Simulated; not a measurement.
AlN (CsCl type, Pm-3m) at seven volumes, PBEsol (plane waves, PAW), scaled uniformly. One row is withheld.

```json
[
 {"V (Å³/atom)": "7.936", "P (GPa)": "23.32"},
 {"V (Å³/atom)": "8.198", "P (GPa)": "14.31"},
 {"V (Å³/atom)": "8.459", "P (GPa)": "6.60"},
 {"V (Å³/atom)": "8.721", "P (GPa)": "0.00"},
 {"V (Å³/atom)": "8.983", "P (GPa)": "-5.64"},
 {"V (Å³/atom)": "9.244", "P (GPa)": "?"},
 {"V (Å³/atom)": "9.506", "P (GPa)": "-14.60"}
]
```

Task: Fit the shown pressures and predict the withheld one.

Result: P = (3/2)B₀(x^(7/2) − x^(5/2))[1 + (3/4)(B′ − 4)(x − 1)] with x = (V₀/V)^(2/3). Least squares on the six rows gives V₀ = 8.721 Å³/atom, B₀ = 203 GPa, B′ = 4.18. At V = 9.244, x = 0.9619 and P = -10.47 GPa. The run itself gave -10.46 GPa.

The cell is a constructed one: a structure type filled with these elements; neither database checked (COD, Materials Project) lists it. It is not the phase usual at ambient conditions (space group No. 186, 216). The cell was relaxed with PBEsol under the symmetry of its start. At this level the phase is dynamically unstable (imaginary phonons).

Potentials: the earlier of the program's two PAW sets. The files were generated under PBE; for other functionals the program regenerates the frozen cores, and for LDA and PBEsol the local potential too.
